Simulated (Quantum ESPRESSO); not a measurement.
Field gradients of SrTe from the PAW reconstruction of the field gradient on a scalar-relativistic PBE ground state (a modified build of Quantum ESPRESSO, JTH datasets), 20 Ha, k-mesh 6×6×6 through Γ:

```xyz
2
Lattice="0.0000 3.3726 3.3223 3.3726 0.0000 3.3223 3.3726 3.3726 0.0000" Properties=species:S:1:pos:R:3 pbc="T T T"
Sr     0.0000     0.0000     0.0000
Te     3.3726     3.3726     3.3223
```
The cell was made here from a computed Materials Project entry: strained by -1 % along the cube axis and by +0.5 % across it, atoms relaxed (PBE without dispersion, pw.x of Quantum ESPRESSO, symmetry kept). The parent is SrTe in Fm-3m; whether this form has been observed was not checked. Stability against distortions was not tested.

Vzz is the sum of three terms, each taken along its main axis: the smooth valence density, the ions (nucleus and frozen core) with the augmentation charges of all other spheres, and the all-electron minus smooth density in the atom's own sphere. The split hangs on the datasets.  Cores are frozen. Sr, Te had no test against all-electron runs. Spin–orbit coupling is left out, a limit on Te.

| site | smooth valence density | ions and other spheres | own sphere | Vzz (a.u.) |
|---|---|---|---|---|
| Sr (atom 1) | -0.006 | 0.005 | … | … |
| Te (atom 2) | -0.009 | 0.008 | … | … |

Question: What belongs in the gaps?

Answer: 
- Sr (atom 1), own sphere: -0.090
- Sr (atom 1), Vzz (a.u.): -0.091
- Te (atom 2), own sphere: -0.142
- Te (atom 2), Vzz (a.u.): -0.143
